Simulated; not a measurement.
Method: DFT PBE, scalar-relativistic, plane waves, PAW. All cells share a 420 eV cutoff and Γ-centred k meshes spaced at most 0.3 Å⁻¹ (0.19 for metals, 2π included).

These are static lattice energies at zero pressure. Larger cells and other orderings weren't all tried, so the list isn't exhaustive. The k mesh leaves about 4 meV/atom of noise in metals. Spin–orbit coupling is left out. No run is spin-polarised.

Question: Order these relaxed structures of IrS2 by energy, lowest first, with the energy over the lowest of them.
A.

```cif
data_structure
_symmetry_space_group_name_H-M 'Pa-3'
_symmetry_Int_Tables_number 205
_cell_length_a 5.7425
_cell_length_b 5.7425
_cell_length_c 5.7425
_cell_angle_alpha 90.000
_cell_angle_beta 90.000
_cell_angle_gamma 90.000
_cell_volume 189.36
loop_
_atom_site_label
_atom_site_type_symbol
_atom_site_symmetry_multiplicity
_atom_site_Wyckoff_symbol
_atom_site_fract_x
_atom_site_fract_y
_atom_site_fract_z
_atom_site_occupancy
Ir1 Ir 4 a 0.50000 0.50000 0.00000 1
S1 S 8 c 0.13253 0.86747 0.36747 1
```

B.

```cif
data_structure
_symmetry_space_group_name_H-M 'Pnma'
_symmetry_Int_Tables_number 62
_cell_length_a 20.0301
_cell_length_b 3.6088
_cell_length_c 5.6803
_cell_angle_alpha 90.000
_cell_angle_beta 90.000
_cell_angle_gamma 90.000
_cell_volume 410.60
loop_
_atom_site_label
_atom_site_type_symbol
_atom_site_symmetry_multiplicity
_atom_site_Wyckoff_symbol
_atom_site_fract_x
_atom_site_fract_y
_atom_site_fract_z
_atom_site_occupancy
Ir1 Ir 4 c 0.80400 0.25000 0.93960 1
Ir2 Ir 4 c 0.57748 0.25000 0.92693 1
S1 S 4 c 0.49107 0.25000 0.22162 1
S2 S 4 c 0.26264 0.25000 0.18140 1
S3 S 4 c 0.35958 0.25000 0.93669 1
S4 S 4 c 0.62359 0.25000 0.54611 1
```

Answer: B (0 meV/atom), A (112 meV/atom).

Run times: 4 of the runs behind this (PBE cell relaxation) took 12 s to 8.1 min of wall time each, on 1 to 4 threads of various Arm Neoverse and Intel Xeon processors (where recorded). Launch command of the longest: `dft run input.yaml --threads 4 --pin off --max-ram 10240MiB --backend cpu --events-out ev --progress --plain --runs-dir out`. Some hosts were shared, and the program was a development build.
